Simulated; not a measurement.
A run. Input:

Input:
```yaml
crystal:
  lattice:
    - [4.3096632736, 0.0, 0.0]
    - [0.0, 4.3096632736, 0.0]
    - [0.0, 0.0, 4.3096632736]
  atoms:
    - { symbol: Gd, position: [0.0, 0.0, 0.0], spin: 7.15 }
    - { symbol: Pd, position: [0.0, 0.5, 0.5], spin: 0.0 }
    - { symbol: Pd, position: [0.5, 0.0, 0.5], spin: 0.0 }
    - { symbol: Pd, position: [0.5, 0.5, 0.0], spin: 0.0 }
    - { symbol: B, position: [0.5, 0.5, 0.5], spin: 0.0 }
kpoints:
  mp_grid: { grid: [10, 10, 10] }
hamiltonian:
  xc: r2scan
  pseudopotentials: { kind: paw }
magnetization: { spin_polarized: true }
scf:
  occupations: { method: gaussian, width: 0.05 }
checkpoint: { read: metal.run }
output: { write_density: true, elf: true, volumetric_format: npy }
basis: { fft_grid_basis: typed }
```

Output (shortened):

```
Pseudopotential: Gd, paw, valence charge 18
Pseudopotential: Pd, paw, valence charge 18
Pseudopotential: B, paw, valence charge 3
Functional definition: r2SCAN
Crystal: 5 atoms, lattice volume = 80.044 Å³
Basis set: ecut = 500 eV, 2007 PW (Γ), exchange–correlation on 128×128×128 points (64 copies of the dense FFT grid, shifted against one another)
Bands: 50, of which v1, the nominal top of the filled ones, is band 38 counted from 1 (37 counted from 0)
Symmetry: 48 space group operations
Space group: Pm-3m (ITA 221), of the structure as read, at distance tolerance 4.3e-5 Å
k-points: 56 of 1000
Stability of the state it starts from, as read at its close in the collinear treatment (another_mixer)
Starting moments: Σ|m| = 7.15 μB on 1 of 5 sites; this step starts from the density that it was given
iter 1 solved again at ethr=2.59e-9 eV; its pass at ethr=3.10e-3 eV (dr2=1.94e-6 eV) is discarded
SCF iter   1: F=—  HF=-30462.971930 eV  |F-HF|=—  |Δ(HF+E_count)|=         —  Δρ=8.73e-8 (↑4.76e-8 ↓8.73e-8)  dr2=9.51e-12  dr2_τ=3.94e-13  dr2_m=1.04e-12  M=7.183 μB ∫|m|=7.243 μB  β_m=1.20  ethr=2.59e-9  ⟨swp⟩=4.0  Hψ=39573  notcnv=0
preconditioner: auto → Kerker (q_TF=auto, 2.699 Å⁻¹)
spin=Collinear: Kerker preconditioning applied to the charge; magnetization (m = ρ↑ − ρ↓) channel mixes plain (no charge-response kernel on spin).
SCF iter   2: F=-30462.971930 eV  HF=-30462.971930 eV  |F-HF|=1.09e-11  |Δ(HF+E_count)|=   4.97e-8  Δρ=5.86e-8 (↑5.86e-8 ↓3.85e-8)  dr2=3.23e-12  dr2_τ=2.82e-13  dr2_m=6.27e-13  M=7.183 μB ∫|m|=7.243 μB  ethr=1.00e-12  ⟨swp⟩=5.9  Hψ=16586  notcnv=0
SCF 1 converged in 2 iterations: F = -30462.971930 eV  dr2 = 3.23e-12
Stability not checked (another_mixer)
SCF converged after 2 iterations
Magnetization: 7.1828 μB (41.0914 up, 33.9086 down)
Absolute magnetization: 7.2504 μB (∫|ρ↑−ρ↓|, with the PAW one-centre terms)
Spin contamination: 0.0223 ħ² per cell (⟨S²⟩ above its minimum at these occupations)
Per-site moments (μB) at R_I (Å): [(7.039828742632426, 1.2570492517246847), (-0.0036667569600694083, 0.88886805018), (-0.003666756960069811, 0.88886805018), (-0.0036667569600695523, 0.88886805018), (0.0012427310914240122, 0.88886805018)]
Free energy (F): -30462.971930 eV
Harris-Foulkes:  -30462.971930 eV  (|F-HF|=1.09e-11)
Internal energy: -30462.968430 eV  (E = F + TS)
E sigma→0 (E₀):  -30462.970180 eV
Entropy (-TS):   -0.003499 eV (-0.700 meV/atom)
Fermi energy:    17.572330 eV
--- Per-component energies (eV) ---
  E_band       = -563.071804
  E_kinetic    = 1995.735968
  E_local      = -7861.283106  (includes V_loc(G=0)·N_el)
  E_nonlocal   = 946.472860
  E_hartree    = 3226.668915
  E_xc         = -739.323548
  E_vxc        = -1025.735217  (∫ρ·V_xc dr)
  E_paw        = -17864.115676  (= ΣΔE_a)
  E_vpaw       = -1141.494671  (= ΣTr[D̂ρ^β])
  E_aug_tail   = 0.000322  (compensation charges beyond the density's cutoff)
  E_vtau       = 69.894330  (kinetic-family band-sum trace: ∫τ·v_τ [+ j·A + Jᵃ·Aᵃ] dr)
  E_ewald      = -10166.088788
  E_core_change = -1.035377  (= ΣΔE_core)
  E_smearing   = -0.003499  (= −TS)
  E_closure    =  0.000000  (closes the sum)
  Σ components = -30462.971930   (vs F -30462.971930, Δ=0.00e0)
  [band-id]    e_kinetic+e_local+e_nonlocal+2·e_hartree+e_vxc+e_vpaw+e_augmentation_tail+e_vtau = -563.071685   (vs E_band -563.071804, Δ=1.19e-4)
--- Band table (eV; the first three rows and the last of 112) ---
  k-point 0 ↑: bands = ["-69.9239", "-69.9088", "-69.9088", "-34.9939", "-34.9939", "-34.9939", "-34.7287", "-34.7287", "-34.7287", "-34.7247", "-34.7247", "-34.7247", "-29.8778", "-6.5786", "-6.5786", "-6.5786", "6.7637", "11.3825", "11.7312", "11.7312", …
  k-point 1 ↑: bands = ["-69.9235", "-69.9092", "-69.9088", "-34.9934", "-34.9934", "-34.9929", "-34.7299", "-34.7288", "-34.7288", "-34.7250", "-34.7250", "-34.7247", "-29.8774", "-6.5869", "-6.5792", "-6.5792", "6.8365", "11.4654", "11.7212", "11.7228", …
  k-point 2 ↑: bands = ["-69.9226", "-69.9101", "-69.9088", "-34.9921", "-34.9921", "-34.9903", "-34.7329", "-34.7294", "-34.7294", "-34.7257", "-34.7257", "-34.7249", "-29.8762", "-6.6086", "-6.5806", "-6.5806", "7.0426", "11.6732", "11.6979", "11.7080", …
  k-point 55 ↓: bands = ["-69.9175", "-69.9175", "-69.9175", "-35.0788", "-34.9386", "-34.9386", "-34.7798", "-34.7798", "-34.7798", "-34.6959", "-34.6959", "-34.6959", "-26.1993", "-4.0630", "-4.0630", "-4.0630", "10.4366", "10.5233", "10.5233", "10.5233", …
```

Cost: around 60 core-seconds (rough) on shared cores.

The workflow started from an entry of the Crystallography Open Database (COD). Whether it is the stable phase at ambient conditions was not checked. Symmetry was held in the r²SCAN relaxation; its stability against distortions is not shown here. Magnetic state: ferromagnetic, the only order shown here, not a proven ground state. The 4f shell is in the valence, and the state reached may lie above the lowest one. Other orbital occupations within this spin state were not tried. No Hubbard U is applied. Scalar-relativistic: spin–orbit coupling is off unless named, which matters more the heavier the elements.

Potentials: the later of the program's two PAW sets.

The program is a plane-wave DFT code.
